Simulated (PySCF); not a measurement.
A molecule has these computed properties:

- orbital gap (PBE0/def2-TZVP, PySCF; gas phase, geometry ωB97X-D3(BJ)/def2-SVP) = 8.03 eV
- dipole moment (PBE0/def2-TZVP, PySCF; gas phase, geometry ωB97X-D3(BJ)/def2-SVP) = 5.07 D
- mean static polarisability (PBE/def2-TZVP, PySCF; gas phase, geometry ωB97X-D3(BJ)/def2-SVP) = 52.5 bohr³
- highest occupied level (PBE0/def2-TZVP, PySCF; gas phase, geometry ωB97X-D3(BJ)/def2-SVP) = -8.86 eV
- orbital gap (PBE/def2-TZVP, PySCF; gas phase, geometry ωB97X-D3(BJ)/def2-SVP) = 5.68 eV
- highest occupied level (PBE/def2-TZVP, PySCF; gas phase, geometry ωB97X-D3(BJ)/def2-SVP) = -7.42 eV
- mean static polarisability (PBE0/def2-TZVP, PySCF; gas phase, geometry ωB97X-D3(BJ)/def2-SVP) = 49.8 bohr³
- dipole moment (PBE/def2-TZVP, PySCF; gas phase, geometry ωB97X-D3(BJ)/def2-SVP) = 4.96 D

### Question
Identify it.
(A) CH4AlClOSe (SMILES C[O][Al]([Cl])[SeH])
(B) H2AlCl2FO (SMILES O.[F][Al]([Cl])[Cl])
(C) C2H7AlFN (SMILES C[NH][Al]([CH3])[F])
(D) C2BrClF2 (SMILES F/C(Cl)=C(\F)Br)

### Answer
B, H2AlCl2FO (SMILES O.[F][Al]([Cl])[Cl]). The others differ: CH4AlClOSe (SMILES C[O][Al]([Cl])[SeH]) has orbital gap 4.81 eV (PBE/def2-TZVP, PySCF) and highest occupied level -6.36 eV (PBE/def2-TZVP, PySCF); C2BrClF2 (SMILES F/C(Cl)=C(\F)Br) has dipole moment 0.83 D (PBE/def2-TZVP, PySCF; gas phase, geometry TPSSh-D3(BJ)/def2-SVP) and orbital gap 4.47 eV (PBE/def2-TZVP, PySCF; gas phase, geometry TPSSh-D3(BJ)/def2-SVP); C2H7AlFN (SMILES C[NH][Al]([CH3])[F]) has highest occupied level -5.50 eV (PBE/def2-TZVP, PySCF; gas phase, geometry B3LYP-D3(BJ)/def2-SVP) and orbital gap 4.72 eV (PBE/def2-TZVP, PySCF; gas phase, geometry B3LYP-D3(BJ)/def2-SVP).
